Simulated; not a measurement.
CuI (zinc blende, space group No. 216) at seven volumes, the unnamed program at the LDA level (PAW), scaled uniformly. One row is withheld.

| V (Å³/atom) | P (GPa) | gap on the k-mesh (eV) |
|---|---|---|
| 22.904 | 6.81 | 1.53 |
| 23.659 | 4.11 | 1.42 |
| 24.414 | ? | ? |
| 25.169 | 0.00 | 1.23 |
| 25.924 | -1.55 | 1.14 |
| 26.679 | -2.85 | 1.06 |
| 27.434 | -3.92 | 0.98 |

Task: Fit the shown pressures and predict the withheld one.

Result: P = (3/2)B₀(x^(7/2) − x^(5/2))[1 + (3/4)(B′ − 4)(x − 1)] with x = (V₀/V)^(2/3). Least squares on the six rows gives V₀ = 25.169 Å³/atom, B₀ = 56.7 GPa, B′ = 5.11. At V = 24.414, x = 1.0205 and P = 1.87 GPa. The run itself gave 1.87 GPa.

Task: Do the same for the gap.

Result: A parabola in y = ln(V/V₀) gives E_g = 1.23 + (-3.0)y + (2)y² eV; at y = -0.0305 that is 1.32 eV. The run gave 1.32 eV.

Space group F-43m (zinc blende). The LDA relaxation kept the symmetry of its start; phonons on a q-mesh show no instability. No spin polarisation was allowed. Scalar-relativistic: spin–orbit coupling is off unless named, which matters more the heavier the elements.

Potentials: the earlier of the program's two PAW sets. The files were generated under PBE; for other functionals the program regenerates the frozen cores, and for LDA and PBEsol the local potential too.
